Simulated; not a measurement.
CdSiN2 as one 4-atom ordering (P3m1) on the wurtzite lattice, relaxed with r2SCAN, was run in a plane-wave code under altered settings. All numbers are computed, without spin polarisation but where a row says otherwise.

```xyz
4
Lattice="3.1173 0.0000 0.0000 -1.5587 2.6997 0.0000 0.0000 0.0000 5.7446" Properties=species:S:1:pos:R:3 pbc="T T T"
Cd    0.0000    1.7998    0.0616
Si    1.5587    0.8999    3.0079
N     0.0000    1.7998    2.3549
N     1.5587    0.8999    4.6286
```

The base run's other keys:
```yaml
kpoints:
  mp_grid: { grid: [6, 6, 2] }
hamiltonian:
  xc: hse06
scf:
  occupations: { method: fermi_dirac, width: 0.02 }
  n_extra_bands: 5
```

It takes 22 iterations with 931 plane waves at 420 eV and 14 k points, and leaves a mean stress of -1.30 GPa. The gap over this mesh is 0.644 eV. It ran on 4 threads of Arm Neoverse N1, with other jobs on the host.

Outcomes, with energy and stress as changes against the base:

| setting | outcome | ΔF (meV/atom) | Δ mean stress (GPa) | gap on the mesh (eV) | iterations | wall time |
| --- | --- | --- | --- | --- | --- | --- |
| hamiltonian.xc: wpbeh | converged | – | +0.7 | 0.644 | 22 | 19 s |
| PBE hybrid, exx coeff 0.3, omega 0.2078 1/Å | converged | – | -1.1 | 0.866 | 30 | 20 s |
| scf.exx.q_mesh: [5, 5, 5] | refused | – | – | – | – | 0.9 s |
| scf.occupations: cold 0.2 (narrowed to 0.09 eV by the program) | converged | 0.0 | 0.0 | 0.644 | 30 | 19 s |

A dash marks a value that wasn't obtained or can't be compared. Stress is positive in compression. The base took 19 s. The base's mesh is coarse for a hybrid, so its own values aren't converged.

- hamiltonian.xc: wpbeh. The mean stress moves by +0.7 GPa and the gap on the mesh by 0.000 eV (to 0.644). It's another functional on the same cell, so totals aren't comparable.
- PBE hybrid, exx coeff 0.3, omega 0.2078 1/Å. That is 30 % exact exchange, screened with ω = 0.2078 1/Å, against HSE06's 25 % screened at 0.208 1/Å. The mean stress moves by -1.1 GPa and the gap on the mesh by +0.222 eV (to 0.866). Totals of different functionals aren't comparable.
- scf.exx.q_mesh: [5, 5, 5]. It is rejected at once. Error: invalid value for `scf.exx.q_mesh`: must divide elementwise kpoints.mp_grid.grid

Within 1 meV an atom, 0.1 GPa and 0.005 eV of the base stay: scf.occupations: cold 0.2.

The runs are scalar-relativistic, without spin-orbit coupling.

The stress of a hybrid is loosely converged in these runs.

The meshes of the hybrids are coarse, so their gaps aren't converged to the digits shown.
